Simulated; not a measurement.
BaSe:
```
BaSe
1.0
    0.00000     3.24028     3.24028
    3.24028     0.00000     3.24028
    3.24028     3.24028     0.00000
Ba Se
1 1
Direct
  0.00000   0.00000   0.00000
  0.50000   0.50000   0.50000
```

Relaxed with LDA.

### Question
Give the optical modes at the zone centre with their infrared and Raman activity from DFPT, plane-wave PAW LDA.

### Answer
Transverse frequencies, without the LO–TO term; a row sums one degenerate level.

| ω (cm⁻¹) | degeneracy | IR ((D/Å)²/amu) | Raman (Å⁴/amu) | activity | symmetry |
|---|---|---|---|---|---|
| 111 | 3 | 9.36 | 0 | IR | T1u |

### Question
How high does the top mode go among those that the LO–TO term moves?

### Answer
172 cm⁻¹ for q along x.

Space group Fm-3m (rock salt). The cell was relaxed with LDA under the symmetry of its start; phonons on a q-mesh show no instability. Scalar-relativistic: spin–orbit coupling is off unless named, which matters more the heavier the elements.

Potentials: the later of the program's two PAW sets.
